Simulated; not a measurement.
An input:

Input:
```yaml
crystal:
  lattice:
    - [0.0, 4.8097623896, 4.8097623896]
    - [4.8097623896, 0.0, 4.8097623896]
    - [4.8097623896, 4.8097623896, 0.0]
  atoms:
    - { symbol: Ti, position: [0.625, 0.625, 0.125] }
    - { symbol: Ti, position: [0.625, 0.125, 0.625] }
    - { symbol: Ti, position: [0.625, 0.625, 0.625] }
    - { symbol: Ti, position: [0.125, 0.625, 0.625] }
    - { symbol: S, position: [0.8750246093, 0.8750246093, 0.8750246093] }
    - { symbol: S, position: [0.875073828, 0.3749753907, 0.3749753907] }
    - { symbol: S, position: [0.8750246093, 0.8750246093, 0.374926172] }
    - { symbol: S, position: [0.3749753907, 0.875073828, 0.3749753907] }
    - { symbol: S, position: [0.374926172, 0.8750246093, 0.8750246093] }
    - { symbol: S, position: [0.3749753907, 0.3749753907, 0.3749753907] }
    - { symbol: S, position: [0.8750246093, 0.374926172, 0.8750246093] }
    - { symbol: S, position: [0.3749753907, 0.3749753907, 0.875073828] }
kpoints:
  mp_grid: { grid: [8, 8, 8] }
  band_path:
    path:
      - [[0.0, 0.0, 0.0], [0.5, 0.0, 0.5], [0.625, 0.25, 0.625]]  # Γ-X-U
      - [[0.375, 0.375, 0.75], [0.0, 0.0, 0.0], [0.5, 0.5, 0.5], [0.5, 0.25, 0.75], [0.5, 0.0, 0.5]]  # K-Γ-L-W-X
    npoints: 18
basis: { xc_grid: 2 }
hamiltonian:
  xc: pbesol
  pseudopotentials: { kind: paw }
scf:
  n_extra_bands: 24
  convergence: { dr2_threshold: 0.0000000001 }
  occupations: { method: gaussian, width: 0.05 }
checkpoint: { write: metal.run }
output:
  forces: true
  stress: true
  eigenvalues: true
  cutoff_correction: 700 eV
  dos:
    e_range: [-15.0, 12.0]
    de: 0.05
    nscf_kmesh: { grid: [11, 11, 11] }
    projected: { site_lists: { cell: [S, Ti] } }
```

Question: How many symmetry operations and irreducible k-points will the run report?

Answer: 48 operations, 29 of 512 k-points.

Question: With a cutoff of 420 eV, how many plane waves at Γ?

Answer: 4285.

It took roughly 2.4 core-minutes on shared server cores.

Space group Fd-3m. The first step of the workflow began from a Materials Project structure, measured or hypothetical; the Crystallography Open Database copy checked does not list it. It is not the phase usual at ambient conditions (space group No. 164). Symmetry was held in the PBEsol relaxation; its stability against distortions is not shown here. The run is not spin-polarised. A small band overlap can be real or an error of a semilocal functional.

Potentials: the later of the program's two PAW sets.

The program is a plane-wave DFT code.
